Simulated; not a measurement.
One crystal and one scan (energy against volume) at two levels, PBE (plane waves to 420 eV, PAW, scalar-relativistic) and PBEsol (plane waves to 420 eV, PAW, scalar-relativistic), each from its own relaxed cell and both on a 9×9×9 k-mesh.

The crystal is ZnGeP2 (chalcopyrite); the cell is scaled evenly about its relaxed volume V₀.

Energies are smeared free energies. Relaxed ZnGeP2 has the space group of a phase filed in the COD or a table of measured cells, and wasn't matched to it further. ZnGeP2 was relaxed with its symmetry unable to fall. With the shape held, the modulus is that of even scaling; a crystal free to change shape is softer. Both scans cover V/V₀ from 0.940 to 1.060.

```tsv
quantity	run 1	run 2
Lattice constant a (Å)	5.500	5.424
Lattice constant c (Å)	10.84	10.71
Relaxed volume (Å³/atom)	20.50	19.69
Pressure at the smallest volume (GPa)	5.30	5.93
Energy cost of the largest compression (meV/atom)	19.2	20.7
Energy cost of the largest expansion (meV/atom)	15.3	16.5
Bulk modulus at fixed cell shape B₀ (third-order Birch-Murnaghan fit) (GPa)	74.2	83.3
Pressure for 5 % compression (fit) (GPa)	4.3	4.8
```

Q: Which run is which level?

A: Run 1 is PBE, run 2 is PBEsol. PBE gives the higher value for: lattice constant a; lattice constant c; relaxed volume. PBE gives the lower value for: pressure at the smallest volume; energy cost of the largest compression; energy cost of the largest expansion; bulk modulus at fixed cell shape B₀; pressure for 5 % compression.

(A scan under strain: stresses follow from slopes of the energy per volume, elastic moduli from its curvatures.)
